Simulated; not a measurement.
LiGa in space group Fd-3m (No. 227; Ga on 8a, Li on 8b) at seven volumes, plane-wave PAW r²SCAN, scaled uniformly. One row is withheld.

```tsv
V (Å³/atom)	P (GPa)
13.359	5.94
13.800	?
14.240	1.65
14.681	0.00
15.121	-1.37
15.561	-2.52
16.002	-3.49
```

**Question.** Fit the shown pressures and predict the withheld one.

**Answer.** Third-order Birch–Murnaghan: P = (3/2)B₀(x^(7/2) − x^(5/2))[1 + (3/4)(B′ − 4)(x − 1)] with x = (V₀/V)^(2/3). Least squares on the six rows gives V₀ = 14.682 Å³/atom, B₀ = 49.96 GPa, B′ = 4.86. At V = 13.800, x = 1.0422 and P = 3.60 GPa. The run itself gave 3.62 GPa.

The workflow started from an entry of the Crystallography Open Database (COD). Its standing as an ambient phase is unchecked. The r²SCAN relaxation kept the symmetry of its start; whether a distortion lowers the energy is not shown.

Potentials: the later of the program's two PAW sets.
